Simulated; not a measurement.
Monolayer WS2 (1H, P-6m2 in the vacuum cell, 3 atoms) under equal strain ε along x and y, atoms relaxed, r²SCAN+D4 in a plane-wave PAW code. Strained cells keep size and symmetry, so buckling is not allowed; words on stability below refer to the unstrained layer.

```csv
ε (%),tension xx (N/m),gap on the k-mesh (eV)
-4,?,?
-2,-4.20,2.12
0,0.00,1.96
2,3.57,1.44
4,6.64,0.99
```

Fit the shown tensions and predict the withheld one.

A parabola gives σ = -0.02 + 194.6ε + (-706)ε² N/m, whose slope estimates C11 + C12. At ε = -0.04 that is -8.93 N/m. The run itself gave -9.11 N/m.

Do the same for the gap, with a straight line.

E_g = 1.82 + (-19.55)ε eV gives 2.60 eV. The run gave 1.99 eV, so a line does not hold over the range.

A layer that has been made, often on a substrate. Symmetry was held in the r²SCAN+D4 relaxation; its stability against distortions is not shown here. The run is not spin-polarised. Scalar-relativistic: spin–orbit coupling is off unless named, which matters more the heavier the elements.

Potentials: the later of the program's two PAW sets.
